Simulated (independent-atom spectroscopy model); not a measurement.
**Data sheet for La₃IrBr₃ from an independent-atom model**

Density 6.125 g/cm³ (from a DFT-relaxed cell); formula mass 849 g/mol; mass fractions La 49.1 %, Ir 22.6 %, Br 28.2 %.

**Electron-excited X-ray lines.** Line intensities are computed for a thin foil, without absorption or detector efficiency. Only a fixed set of main lines is modelled (Kα, Kβ; from Sc Lℓ, Lη, Lα, Lβ1-4,6,15, Lγ1-3; from Gd Mα and Mβ, which are rough), and Siegbahn partners within 80 eV are merged at their weighted mean. Lines under 0.5 % are left out.

Conditions: 100 keV beam, spectrum up to 20 keV.

```
energy (keV)  assignment  relative intensity
       1.293       Br Lℓ                 4.3
       1.339       Br Lη                 1.6
       1.481    Br Lα1,2               100.0
       1.523      Br Lβ6                0.50
       1.526      Br Lβ1                42.9
       1.598    Br Lβ3,4                 5.8
       1.979    Ir Mα1,2                50.6
       2.052       Ir Mβ                19.6
       4.121       La Lℓ                 3.2
       4.529       La Lη                 1.0
       4.649    La Lα1,2                83.5
       5.042      La Lβ1                36.8
       5.062      La Lβ4                 5.6
       5.143      La Lβ3                 8.6
       5.212      La Lβ6                0.74
       5.384   La Lβ2,15                13.7
       5.792      La Lγ1                 6.1
       6.069    La Lγ2,3                 3.3
       8.041       Ir Lℓ                 1.3
       9.167    Ir Lα1,2                27.3
      10.510      Ir Lβ4                 1.7
      10.708      Ir Lβ1                10.0
      10.868      Ir Lβ3                 2.0
      10.919   Ir Lβ2,15                 5.0
      11.908    Br Kα1,2                58.2
      12.513      Ir Lγ1                 1.9
      12.924      Ir Lγ3                0.54
      13.290    Br Kβ1,3                 8.9
      13.469      Br Kβ2                0.67
```

**X-ray optical constants.** Computed refractive index n = 1 − δ + iβ (Henke tables, independent atoms, no near-edge structure). The attenuation length counts photoabsorption alone, and no critical angle is given where β exceeds 0.3 δ.

```tsv
hν (eV)	δ	β	attenuation length (μm)	critical angle (°)
91.84	1.076e-02	8.415e-03	0.128	–
929.7	7.110e-04	4.399e-04	0.241	–
1253.6	4.568e-04	2.070e-04	0.380	–
3270	9.191e-05	1.991e-05	1.52	0.777
4510.8	4.841e-05	6.384e-06	3.43	0.564
7460	1.833e-05	2.437e-06	5.43	0.347
12398.4	6.621e-06	4.811e-07	16.5	0.209
17479.3	3.438e-06	2.301e-07	24.5	0.150
```

The total electron density is 1.53 per Å³.

**Photon attenuation.** Calculated by the mixture rule from the Elam, Ravel and Sieber tables (narrow beam).

| hν (keV) | μ/ρ (cm²/g) | half-value layer (mm) | photo (%) | coherent (%) | incoherent (%) |
| --- | --- | --- | --- | --- | --- |
| 8.048 | 238.4 | 0.00475 | 98.4 | 1.6 | 0.0 |
| 10 | 135.2 | 0.00837 | 97.7 | 2.2 | 0.0 |
| 13.2 | 94.19 | 0.0120 | 97.5 | 2.4 | 0.1 |
| 20 | 46.76 | 0.0242 | 96.8 | 3.0 | 0.2 |
| 30 | 15.89 | 0.0712 | 94.3 | 5.1 | 0.6 |
| 50 | 9.827 | 0.115 | 95.1 | 3.8 | 1.1 |
| 145 | 0.9558 | 1.18 | 82.7 | 6.4 | 10.9 |
| 150 | 0.8806 | 1.29 | 81.8 | 6.5 | 11.7 |
| 356 | 0.1612 | 7.02 | 42.5 | 7.2 | 50.3 |
| 422 | 0.1289 | 8.78 | 34.4 | 6.5 | 59.1 |
